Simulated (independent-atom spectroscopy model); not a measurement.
## Microprobe k-ratios of Gd₂Cl₃

Material: Gd₂Cl₃, density 5.228 g/cm³ (from a cell in the Crystallography Open Database). k-ratios are calculated against notional pure-element standards by Monte Carlo with 8000 tracks; absorption is included, secondary fluorescence is not, and H to Be give no line.

Beam 20 keV at normal incidence, take-off angle 52.5°.

```csv
line,mass share (%),k-ratio,k / mass fraction,escaping fraction,mean depth (nm)
Gd Lα,74.7,0.691,0.92,0.94,450
Cl Kα,25.3,0.207,0.82,0.65,530
```

Run: 0.88 s of CPU time on 1 thread of Intel(R) Xeon(R) Processor @ 2.60GHz (shared host), peak memory 0.87 GiB. The time includes the standards where they had not yet been cached.
